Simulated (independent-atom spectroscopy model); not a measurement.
**X-ray reflectivity of NiO / MgO**

Calculated: specular X-ray reflectivity by Parratt recursion with Névot-Croce roughness and Henke factors; no beam divergence or background; θ is the grazing angle of incidence, not 2θ. Photon energy 8047.8 eV; layers from the top.

```csv
layer,density (g/cm³),thickness (nm),roughness of its top (nm)
NiO,5.83,3.23,0.86
MgO,3.58,substrate,0.52
```

```tsv
θ (°)	log₁₀ R
0.1	0.00
0.15	-0.01
0.2	-0.01
0.25	-0.02
0.3	-0.61
0.35	-1.02
0.4	-1.30
0.45	-1.52
0.5	-1.71
0.55	-1.90
0.6	-2.07
0.65	-2.23
0.7	-2.40
0.75	-2.57
0.8	-2.74
0.85	-2.91
0.9	-3.10
0.95	-3.29
1	-3.49
1.05	-3.70
1.1	-3.93
1.15	-4.19
1.2	-4.47
1.25	-4.79
1.3	-5.18
1.35	-5.66
1.4	-6.21
1.45	-6.30
1.5	-6.00
1.55	-5.79
1.6	-5.67
1.65	-5.61
1.7	-5.59
1.75	-5.60
1.8	-5.64
1.85	-5.69
1.9	-5.76
1.95	-5.85
2	-5.95
2.05	-6.05
```

The reflectivity stays below one half from 0.3° on. Away from its ends the grid shows 1 minimum deeper than 0.02 in log₁₀ R, and log₁₀ R is -6.1 at 2.05°.
